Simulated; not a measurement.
Nb2OSTe:
```yaml
crystal:
  lattice:
    - [4.08969, 0.00000, 0.00000]
    - [0.00000, 4.08969, 0.00000]
    - [0.00000, 0.00000, 34.00000]
  atoms:
    - { symbol: O, position: [0.00000, 0.00000, 0.47768] }
    - { symbol: Nb, position: [0.50000, 0.00000, 0.49381] }
    - { symbol: Nb, position: [0.00000, 0.50000, 0.49381] }
    - { symbol: Te, position: [0.50000, 0.50000, 0.55340] }
    - { symbol: S, position: [0.50000, 0.50000, 0.44660] }
```
Free-standing layer in the xy plane with vacuum along z and no interaction between images.

Relaxed with PBE.

Question: All from the unnamed program at the PBE level (PAW), unless another level is named. Give the highest zone-centre frequency.

Answer: 60.7 meV.

Question: And the dynamical stability at Γ?

Answer: no clearly imaginary mode.

Space group P4mm (V2Se2O-type). The layer was typed in or built on a layer type; whether it exists free-standing was not checked. The PBE relaxation kept the symmetry of its start. The workflow began spin-polarised and lost its moments. Spin–orbit coupling is left out wherever it is not named.

Potentials: the later of the program's two PAW sets.
